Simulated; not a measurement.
The cell whose phonons are given is a generated cell of TiC: the first start was made by placing the elements on the sites of a structure type, and the end was not matched to a known phase here, so it may be hypothetical. Known forms of TiC include space group No. 225.

Phonons of a relaxed structure of TiC by density-functional perturbation theory (low response-accuracy setting, no LO–TO term) at Γ and zone-boundary points with q components 0 or ½ of the primitive reciprocal vectors. Level of theory: PBE (plane waves to 420 eV, PAW, scalar-relativistic). Γ-centred k-mesh 12×12×18, Fermi–Dirac smearing 0.05 eV. The values are rounded to 5 cm⁻¹; in metals and narrow-gap cells they move by 10 % and more with mesh and smearing.

```yaml
crystal:
  lattice:
    - [4.01436, 0.00000, 0.00000]
    - [0.00000, 4.01436, 0.00000]
    - [0.00000, 0.00000, 2.68677]
  atoms:
    - { symbol: Ti, position: [0.00000, 0.00000, 0.00000] }
    - { symbol: Ti, position: [0.50000, 0.50000, 0.00000] }
    - { symbol: C, position: [0.00000, 0.50000, 0.72567] }
    - { symbol: C, position: [0.50000, 0.00000, 0.27433] }
```

Space group P4/nmm (No. 129).

Is this structure dynamically stable at those wavevectors?

It is dynamically unstable: imaginary modes at Γ (60i cm⁻¹), X (½, 0, 0) (65i cm⁻¹), M (½, ½, 0) (155i cm⁻¹), Z (0, 0, ½) (50i cm⁻¹).

Give the phonon wavenumbers.


| q | wavenumbers (cm⁻¹; i marks imaginary) |
|---|---|
| Γ | 60i, 0 (×3), 345 (×2), 370, 400 (×2), 405, 515 (×2) |
| X (½, 0, 0) | 65i (×2), 240 (×2), 245 (×2), 365 (×2), 495 (×2), 575 (×2) |
| M (½, ½, 0) | 155i (×2), 140 (×2), 215 (×2), 455 (×2), 475 (×2), 635 (×2) |
| Z (0, 0, ½) | 50i (×2), 195, 255, 315 (×2), 325, 515 (×2), 520, 595 (×2) |

The atoms are displaced along the most unstable mode at M (½, ½, 0) (one member of a degenerate set) (largest move 0.15 Å) and cell and atoms are relaxed. What results?

The pattern moves Ti by 1.00, C by 0.76 (largest amplitude of each element, relative to the largest of all) and lowers the symmetry to P2₁2₁2 (No. 18) in a cell of 8 atoms. On relaxation it does not go back: it reaches P6₃/mmc (No. 194), NiAs type, 0.45 eV/atom below the parent; volume -0.4 %.

```cif
data_C2Ti2
_chemical_formula_sum 'Ti2 C2'
_space_group_name_H-M_alt 'P63/mmc'
_space_group_IT_number 194
_space_group_name_Hall '-P 6c 2c'
_cell_length_a 3.04127
_cell_length_b 3.04127
_cell_length_c 5.38128
_cell_angle_alpha 90.000
_cell_angle_beta 90.000
_cell_angle_gamma 120.000
loop_
_atom_site_label
_atom_site_type_symbol
_atom_site_symmetry_multiplicity
_atom_site_Wyckoff_symbol
_atom_site_fract_x
_atom_site_fract_y
_atom_site_fract_z
_atom_site_occupancy
Ti1 Ti 2 a 0.00000 0.00000 0.00000 1
C1 C 2 c 0.33333 0.66667 0.25000 1
```

The atoms are displaced along the most unstable mode at X (½, 0, 0) (one member of a degenerate set) (largest move 0.15 Å) and cell and atoms are relaxed. What results?

The pattern moves Ti by 1.00, C by 0.53 (largest amplitude of each element, relative to the largest of all) and lowers the symmetry to Pm (No. 6) in a cell of 8 atoms. On relaxation it does not go back: it reaches Fm-3m (No. 225), rock salt type, 0.89 eV/atom below the parent; volume -6.1 %.

Space group Fm-3m (No. 225); a = b = c = 4.3326 Å, α = β = γ = 90.00°

```
atom  site  symmetry       x       y       z
----  ----  --------  ------  ------  ------
Ti      4a      m-3m  0.0000  0.0000  0.0000
C       4b      m-3m  0.5000  0.5000  0.5000
```
(The calculation used a cell of 2 atoms; values per cell refer to that cell.)

No spin polarisation in the result.
